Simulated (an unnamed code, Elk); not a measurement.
**Do Elk and the unnamed code agree on TePb (Fm-3m)?**

```
CELL_PARAMETERS angstrom
0.00000 3.23100 3.23100
3.23100 0.00000 3.23100
3.23100 3.23100 0.00000
ATOMIC_POSITIONS crystal
Te 0.50000 0.50000 0.50000
Pb 0.00000 0.00000 0.00000
```

Cell and positions are as listed in the database, not relaxed. Both programs use LDA, scalar-relativistic bands, a 6×6×6 mesh for the density and a 12×12×12 mesh for the levels. Elk 11.2.3 with local patches: APW+lo, RKmax 7.5, extra and conduction local orbitals on the fine mesh. The unnamed code: LAPW with a basis error target of 1 meV/atom.

Question: Elk gives a gap of 0.650 eV and a least direct gap of 0.650 eV on the mesh. What does the unnamed code give?

Answer: 0.647 and 0.647 eV: differences of -3 and -3 meV.

Question: How do the interband spectra along x compare, as means of ε₂ over windows of 3 eV (independent particles; Gaussian lines of σ = 0.15 eV in the unnamed code, Lorentzian lines of half width 0.14 eV in Elk)?

Answer: 

```json
{"window (eV)": "3 to 6", "Elk": "4.22", "unnamed code": "3.46", "unnamed code/Elk": "0.82"}
{"window (eV)": "6 to 9", "Elk": "3.30", "unnamed code": "3.37", "unnamed code/Elk": "1.02"}
{"window (eV)": "9 to 12", "Elk": "1.26", "unnamed code": "1.23", "unnamed code/Elk": "0.97"}
{"window (eV)": "12 to 15", "Elk": "0.51", "unnamed code": "0.48", "unnamed code/Elk": "0.94"}
{"window (eV)": "15 to 18", "Elk": "0.31", "unnamed code": "0.27", "unnamed code/Elk": "0.89"}
{"window (eV)": "18 to 21", "Elk": "0.43", "unnamed code": "0.45", "unnamed code/Elk": "1.03"}
{"window (eV)": "21 to 24", "Elk": "0.23", "unnamed code": "0.22", "unnamed code/Elk": "0.97"}
{"window (eV)": "24 to 27", "Elk": "0.20", "unnamed code": "0.19", "unnamed code/Elk": "0.97"}
```

Lorentzian tails move some weight between windows, most of all next to a gap or a strong peak.

No band mass at Γ could be compared: the edges lie elsewhere.

Known limits: no spin-orbit coupling on heavy atoms; two errors of opposite sign act on the gap: semilocal levels put it low, and leaving out spin-orbit coupling puts it high by tenths of an eV.

Cost (inputs of 2 atoms), wall time on one thread of Arm Neoverse V2: LDA band structure in the unnamed code, 2.4 min. The times give a sense of scale. The hosts were shared, and the unnamed code was a development build.
